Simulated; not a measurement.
The relaxed structure here is a generated cell of SiNi: the first start was made by a random draw of sites in a space group, and the end was not matched to a known phase here, so it may be hypothetical. Known forms of SiNi include space group No. 62.

A relaxed structure of SiNi. Space group P3₁21 (No. 152). Calculation: PBE (plane waves to 420 eV, PAW, scalar-relativistic).

Space group P3₁21 (No. 152); a = b = 5.8047 Å, c = 2.6537 Å, α = β = 90.00°, γ = 120.00°

```json
[
 {"atom": "Ni", "site": "3a", "symmetry": ".2.", "x": "0.7653", "y": "0.7653", "z": "0.0000"},
 {"atom": "Si", "site": "3b", "symmetry": ".2.", "x": "0.4497", "y": "0.4497", "z": "0.5000"}
]
```

```json
{
  "volume_per_atom": "12.91 Å³",
  "band_gap": "zero (metallic)",
  "Density of states at the Fermi level": "about 0.52 states/eV/atom (0.05 eV Fermi–Dirac broadening, 9×9×17 k-mesh)",
  "magnetic_moment": "zero (the starting moments vanished)",
  "shortest_distances": "Ni–Si 2.26 Å; Ni–Ni 2.52 Å; Si–Si 2.65 Å",
  "k-mesh": "9×9×17"
}
```

Band energies at high-symmetry points (eV from the Fermi level; labels of this space group; no spin-orbit coupling), from −5 eV up to 2.1 eV:

```csv
point,energies
Γ,-4.11 -3.85 -2.93 -2.93 -2.64 -2.64 -2.57 -1.90 -1.90 -1.72 -1.72 -1.61 -1.55 -1.41 -1.41 -0.53
M,-3.88 -3.70 -3.65 -3.00 -2.94 -2.61 -2.52 -2.28 -1.94 -1.77 -1.70 -1.70 -1.63 -1.55 -1.46 -1.41 0.61 1.00
K,-4.83 -4.83 -3.57 -3.57 -2.76 -2.76 -2.67 -2.44 -2.33 -2.15 -2.15 -1.74 -1.74 -1.60 -1.56 -1.44 -1.44 1.75 2.10 2.10
A,-4.96 -4.96 -4.89 -4.82 -4.31 -4.31 -3.06 -2.97 -2.97 -2.72 -2.20 -2.07 -2.07 -1.97 -1.18 -1.18 -0.69 -0.69 0.16 0.29 0.29 0.65 1.25 1.25
L,-4.70 -3.92 -3.91 -3.37 -3.17 -3.15 -2.52 -2.41 -2.35 -2.11 -2.09 -1.61 -1.57 -0.52 -0.41 -0.14 0.20 1.07
H,-3.84 -3.84 -3.27 -2.93 -2.91 -2.91 -2.42 -2.42 -2.28 -2.05 -1.76 -1.76 -0.45 -0.19 -0.19 1.46 1.46 1.88
```

No spin polarisation in the result: the starting moments vanished. A magnetic state may lie lower.

The run could not lose the symmetry of its start, so the end can be a saddle point.
